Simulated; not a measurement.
Level of theory: DFT, PBEsol, scalar-relativistic, no spin polarisation; plane waves to 600 eV with PAW datasets, 8×8×8 k-mesh, Gaussian smearing of 0.05 eV. The datasets are the program's generated set soft_2.

A crystal of composition XTe, relaxed at this level of theory, gives this pattern between 10° and 80°.

Cu Kα1 powder pattern (kinematic, no thermal factors).
| 2θ (°) | relative intensity |
| --- | --- |
| 23.32 | 14 |
| 26.99 | 100 |
| 38.55 | 79 |
| 45.54 | 8 |
| 47.69 | 29 |
| 55.65 | 14 |
| 61.15 | 4 |
| 62.92 | 39 |
| 69.73 | 29 |
| 74.65 | 3 |

Problem. Which lattice and cell does the pattern come from?

Solution. Cubic, space group Fm-3m (No. 225), a = 6.601 Å, b = 6.601 Å, c = 6.601 Å, α = 90.00°, β = 90.00°, γ = 90.00°. The line positions fix the lattice at most, not the space group, and lines under 1 % of the strongest aren't listed; this is the group of the computed cell.

The calculation on XTe, where X is one element, gave:

```yaml
Band_gap: zero (metallic)
Density_of_states_at_the_Fermi_level: 0.60 states/(eV·atom)
f_electrons_orthogonalised_atomic_orbitals: X 0.47
Formation_energy_from_the_elements_0_K_uncorrected: -1.51 eV/atom
Bulk_modulus_Birch–Murnaghan: 59 GPa
Pressure_derivative_B0′: 4.6
```

Sites: X on 4b, Te on 4a.

Problem. Which element is X?
A. Ac
B. Ra
C. Pa
D. Fr

Solution. A. X is Ac, so the compound is AcTe.

This is a trial structure made by placing the elements on a prototype's sites, so it needn't be the stable form.

For elements this heavy, spin–orbit coupling would shift levels and gaps; it isn't included here. The cell is a metal with an odd number of electrons, and spin polarisation wasn't tried.

Wall times with 2 atoms in the input, where recorded: PBEsol fixed-volume relaxation (4 runs), 8.2 to 9.7 s each; PBEsol single point, 15 s. They ran on 4 threads (processor not recorded). Launch command: `dft run input.yaml --threads 4 --pin off --max-ram 4096MiB --backend cpu --events-out ev --progress --plain --runs-dir out`. The times give a sense of scale, and aren't a controlled comparison. The program was a development build.
